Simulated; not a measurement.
### Question
Name crystals whose computed values (r²SCAN (plane waves, PAW)) fall in these windows: G_Hill (GPa) 33 to 43; electron conductivity mass (mₑ) 0.26 to 0.39; highest Γ mode, no LO–TO term (cm⁻¹) 340 to 460.

### Answer


```csv
crystal,G_Hill (GPa),electron conductivity mass (mₑ),"highest Γ mode, no LO–TO term (cm⁻¹)"
"BaZrS3, Pnma (Ba on 4c, Zr on 4b, S on 4c, S on 8d)",36.4,0.32,422
```
Others may fit too.

The cell was relaxed under the symmetry of its start. Rows with no word on spin ran without spin polarisation. Scalar-relativistic: spin–orbit coupling is off unless named, which matters more the heavier the elements.

Potentials: the later of the program's two PAW sets.
